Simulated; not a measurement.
With HSE06 in a plane-wave PAW code, VO2 in the rutile structure (P4_2/mnm) relaxes to a = 4.526 Å, c = 2.849 Å. V has 6 nearest neighbours from 1.90 Å (octahedral).

The Kohn–Sham gap is 0.14 eV (indirect). The valence maximum lies at Z and the conduction minimum at Γ. The magnetic state found is ferromagnetic. The net moment is 0.33 μB per atom.

This is a known high-temperature phase of the composition, computed here at zero pressure and temperature. The HSE06 relaxation kept the symmetry of its start; whether a distortion lowers the energy is not shown. The final state is ferromagnetic, chosen from 5 collinear starts compared on coarse meshes with r²SCAN (ties went to the first, and starts can fall back to one state), not a proven ground state. Other orbital occupations within this spin state were not tried. The hybrid was solved on a coarse mesh, the path and, where they were found, the r²SCAN edge points; its band edges are the extreme levels among these. Point labels and valley counts follow the cell and symmetry of the run, lower than the named group.

Potentials: the earlier of the program's two PAW sets. The files were generated under PBE; for other functionals the program regenerates the frozen cores, and for LDA and PBEsol the local potential too.
